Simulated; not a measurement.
Consider the following.

RbCl:
```cif
data_ClRb
_chemical_formula_sum 'Rb1 Cl1'
_space_group_name_H-M_alt 'Pm-3m'
_space_group_IT_number 221
_space_group_name_Hall '-P 4 2 3'
_cell_length_a 3.93263
_cell_length_b 3.93263
_cell_length_c 3.93263
_cell_angle_alpha 90.000
_cell_angle_beta 90.000
_cell_angle_gamma 90.000
loop_
_atom_site_label
_atom_site_type_symbol
_atom_site_symmetry_multiplicity
_atom_site_Wyckoff_symbol
_atom_site_fract_x
_atom_site_fract_y
_atom_site_fract_z
_atom_site_occupancy
Rb1 Rb 1 a 0.00000 0.00000 0.00000 1
Cl1 Cl 1 b 0.50000 0.50000 0.50000 1
```

This is the r²SCAN-relaxed structure.

All from r²SCAN in a plane-wave PAW code, unless another level is named. Give the Poisson's ratio.

0.25.

Predict the zero-point energy.

17.4 meV/atom.

What about the highest zone-centre frequency (without LO–TO term)?

105 cm^-1.

The workflow started from a Materials Project entry (that database holds measured and hypothetical structures alike); the Crystallography Open Database files this formula in space group No. 221, but the cells were not matched. It is not the phase usual at ambient conditions (space group No. 225). The cell was relaxed with r²SCAN under the symmetry of its start; phonons on a q-mesh show no instability.

Potentials: the later of the program's two PAW sets.
